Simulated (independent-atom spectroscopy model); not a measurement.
## CaCoSi₂O₆: X-ray fluorescence

Material: CaCoSi₂O₆, density 3.631 g/cm³ (from a DFT-relaxed cell). Calculated with the Sherman equation for a thick sample under monochromatic light: primary fluorescence only, ideal detector. Only a fixed set of main lines is modelled (Kα, Kβ; from Sc Lℓ, Lη, Lα, Lβ1-4,6,15, Lγ1-3; from Gd Mα and Mβ, which are rough), and Siegbahn partners within 80 eV are merged at their weighted mean. Lines under 1 keV or 0.3 % are left out.

Conditions: 30 keV photons, incidence 90°, take-off 30° from the surface.

```tsv
energy (keV)	assignment	relative intensity	depth (μm)
3.690	Ca Kα1,2	4.1	4.9
4.013	Ca Kβ1,3	0.64	6.2
6.925	Co Kα1,2	100.0	16
7.649	Co Kβ1,3	17.7	21
```

The depth is the 1/e sampling depth of each line in this geometry.

No peak is listed for Si, O: its lines are not excited, lie outside the range or fall under the cut.
